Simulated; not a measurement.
**Polymorphs of MnNbB3**

Theory: DFT PBE, scalar-relativistic, plane waves, PAW. Settings: cutoff 420 eV, Γ-centred meshes spaced at most about 0.3 Å⁻¹, and about 0.25 Å⁻¹ or finer for metals (2π included), Gaussian smearing. Spin is collinear in cells that carry moments; the others ran without spin or lost their moments.

Energies over the elements count from the elements' standard structures at the same level, with no fitted energy shifts.

These are static total energies at zero pressure. The comparison covers the computed candidates alone. A magnetic state wasn't ruled out in cells without spin, among them P4mm at 9.4 Å³/atom. The magnetic state reached may not be the lowest.

Invented guesses were relaxed alike, and ends that match in structure, energy and magnetic state were merged. ΔE counts from the first row. Coordination counts B atoms around Mn and Nb (those within 1.25 times the shortest such distance or 1.15 times the sum of covalent radii; a plus sign parts nearer from farther groups).

```
#                               reached from  type and space group  atoms  Å³/atom    coordination  ΔE (meV/atom)  gap on mesh (eV)           moments
1  GaNi3As type (P-6m2), changed on relaxing         Amm2 (No. 38)     10      9.4      Mn 9, Nb 8              0              0.00   opposed, 1.1 μB
2                         FeBiO3 type (P4mm)         P4mm (No. 99)      5      9.2  Mn 8, Nb 4+1+1            135              0.00              none
3                       GaNi3As type (P-6m2)       P-6m2 (No. 187)      5      9.3    Mn 3+6, Nb 8            169              0.00              none
4                        LaSiPt3 type (P4mm)         P4mm (No. 99)      5      9.3    Mn 4+2, Nb 8            184              0.00  parallel, 0.4 μB
5                                random cell         P4mm (No. 99)      5      9.4      Mn 8, Nb 8            223              0.00              none
```

The lowest: Space group Amm2 (No. 38), orthorhombic, a = 4.693 Å, b = 2.965 Å, c = 6.766 Å. Around Nb lie 8 B at 2.45–2.52 Å, 4 Mn at 2.86 Å and 2 Nb at 2.96 Å; around Mn lie 3 B at 1.96–2.05 Å, 6 B at 2.20–2.21 Å and 4 Nb at 2.86 Å; B on a site of symmetry m is surrounded by 3 B at 1.80–1.83 Å, 3 Mn at 2.20–2.21 Å and 3 Nb at 2.45–2.52 Å; B on a site of symmetry mm2 has 4 B at 1.83 Å, 3 Mn at 1.96–2.05 Å and 2 Nb at 2.46 Å. The opposed moments need a cell of 10 atoms. Its energy over the elements is −0.22 eV/atom. A negative formation energy is needed for stability but isn't enough: competing phases decide. An observed structure of this formula, if there is one, may be missing.

```xyz
10
Lattice="2.9650 0.0000 0.0000 0.0000 4.6929 0.0000 0.0000 0.0000 6.7658" Properties=species:S:1:pos:R:3 pbc="T T T"
Nb    0.0000    2.3465    1.9484
Nb    1.4825    2.3465    5.3313
Mn    0.0000    0.0000    4.6401
Mn    1.4825    0.0000    1.2572
B     0.0000    3.7954    6.6464
B     0.0000    0.8975    6.6464
B     0.0000    0.0000    2.6760
B     1.4825    3.7954    3.2636
B     1.4825    0.8975    3.2636
B     1.4825    0.0000    6.0588
```

The second: Space group P4mm (No. 99), tetragonal, a = 2.900 Å, c = 5.498 Å. Around Mn lie 8 B at 2.15–2.23 Å and 4 Nb at 2.83 Å; Nb has 4 B at 2.36 Å, 1 B at 2.58 Å, 4 Mn at 2.83 Å, 4 Nb at 2.90 Å and 1 B at 2.92 Å; B on a site of symmetry 4mm has 4 B at 1.80 Å, 4 Mn at 2.15 Å, 1 Nb at 2.58 Å, 4 B at 2.90 Å and 1 Nb at 2.92 Å; B on a site of symmetry 2mm has 2 B at 1.80 Å, 4 B at 2.05 Å, 2 Mn at 2.23 Å and 2 Nb at 2.36 Å. Counting B atoms around Mn and Nb, the first has Mn 9, Nb 8 and the second has Mn 8, Nb 4+1+1. The first holds B–B chains (shortest 1.80 Å); the second holds B–B nets (shortest 1.80 Å). Cells relaxed within their symmetry can be saddle points.

```cif
data_structure
_symmetry_space_group_name_H-M 'P 1'
_symmetry_Int_Tables_number 1
_cell_length_a 2.8998
_cell_length_b 2.8998
_cell_length_c 5.4980
_cell_angle_alpha 90.000
_cell_angle_beta 90.000
_cell_angle_gamma 90.000
_cell_volume 46.23
loop_
_atom_site_label
_atom_site_type_symbol
_atom_site_fract_x
_atom_site_fract_y
_atom_site_fract_z
_atom_site_occupancy
Mn1 Mn 0.50000 0.50000 0.93262 1
Nb1 Nb 0.00000 0.00000 0.57903 1
B1 B 0.00000 0.00000 0.04786 1
B2 B 0.50000 0.00000 0.24125 1
B3 B 0.00000 0.50000 0.24125 1
```

Some types were kept out of the candidates beforehand, so the set may lack a known form.
